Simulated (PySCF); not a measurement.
**Data sheet of C2H2BF2N (SMILES FB1C=N[C@H]1F)**

**Molecular properties.** Dipole moment: 2.56 D (B3LYP/def2-TZVP, PySCF) [1]. Dipole moment: 2.78 D (CAM-B3LYP/def2-TZVP, PySCF) [2]. Dipole moment: 2.40 D (PBE/def2-TZVP, PySCF) [2]. Dipole moment: 2.30 D (PBE/def2-TZVP, PySCF) [1]. Highest occupied level: -7.86 eV (B3LYP/def2-TZVP, PySCF) [1]. Highest occupied level: -9.54 eV (CAM-B3LYP/def2-TZVP, PySCF) [2]. Highest occupied level: -6.69 eV (PBE/def2-TZVP, PySCF) [2]. Highest occupied level: -6.63 eV (PBE/def2-TZVP, PySCF) [1]. Mean static polarisability: 40.7 bohr³ (B3LYP/def2-TZVP, PySCF) [1]. Mean static polarisability: 40.3 bohr³ (CAM-B3LYP/def2-TZVP, PySCF) [2]. Mean static polarisability: 42.3 bohr³ (PBE/def2-TZVP, PySCF) [1]. Mean static polarisability: 42.6 bohr³ (PBE/def2-TZVP, PySCF) [2]. Orbital gap: 5.58 eV (B3LYP/def2-TZVP, PySCF) [1]. Orbital gap: 8.75 eV (CAM-B3LYP/def2-TZVP, PySCF) [2]. Orbital gap: 3.60 eV (PBE/def2-TZVP, PySCF) [2]. Orbital gap: 3.52 eV (PBE/def2-TZVP, PySCF) [1].

[1] gas phase, geometry PBE0-D3(BJ)/def2-SVP. [2] gas phase, geometry r2SCAN-D4/def2-SVP.

Levels differ between rows, so values are not all on one footing.
